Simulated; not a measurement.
# How far is this MgCdS₄ from the hull?

Method: DFT PBE, scalar-relativistic, plane waves, PAW. All cells share a 420 eV cutoff and Γ-centred k meshes spaced at most about 0.3 Å⁻¹ (about 0.25 or finer for metals, 2π included). No spin polarisation.

The zero of energy is the elements' standard structures at the same level; no fitted shifts are applied.

Temperature and zero-point effects are left out. No dispersion correction is applied, so the spacing and binding between layers, chains or molecules are poorly described (MgCdS4 P-6m2). The reference form of S is held partly by dispersion forces, which this level lacks.

The competitors are the elements and 16 reference phases of this chemical system (from databases or known types, among them Cd2S, CdS, CdS2, Mg15Cd, Mg2Cd, Mg3Cd, Mg5Cd, Mg7Cd), relaxed at the same level; other known phases may be missing.

The candidate was reached from: random cell.

```
Mg Cd S
1.0
     4.47743    0.00000    0.00000
    -2.23872    3.87757    0.00000
     0.00000    0.00000    9.80167
Mg Cd S
1 1 4
Direct
  0.00000 0.00000 0.00000
  0.33333 0.66667 0.50000
  0.33333 0.66667 0.89419
  0.33333 0.66667 0.10581
  0.66667 0.33333 0.00000
  0.66667 0.33333 0.50000
```

Problem. Is it stable, and against what?

Solution. Not stable. Its formation energy is -0.064 eV/atom. The lowest competing mixture at this composition is this:

```json
{"phase": "S", "space group": "-", "source": "element", "share of atoms": "0.3333", "ΔE_f (eV/atom)": "-0.0011"}
{"phase": "CdS", "space group": "P6_3mc (No. 186)", "source": "COD", "share of atoms": "0.3333", "ΔE_f (eV/atom)": "-0.660"}
{"phase": "MgS", "space group": "Fm-3m (No. 225)", "source": "textbook type", "share of atoms": "0.3333", "ΔE_f (eV/atom)": "-1.444"}
```

The lowest database cell of S (-0.0011) lies slightly below the reference, hence the non-zero entry.

The mixture lies at -0.702 eV/atom, and the candidate lies 0.64 eV/atom above it. The candidate matches no cell in the subsets of the Crystallography Open Database and the Materials Project at hand. The margin is far too high for a likely synthesis. It holds S–S pairs (shortest 2.07 Å).
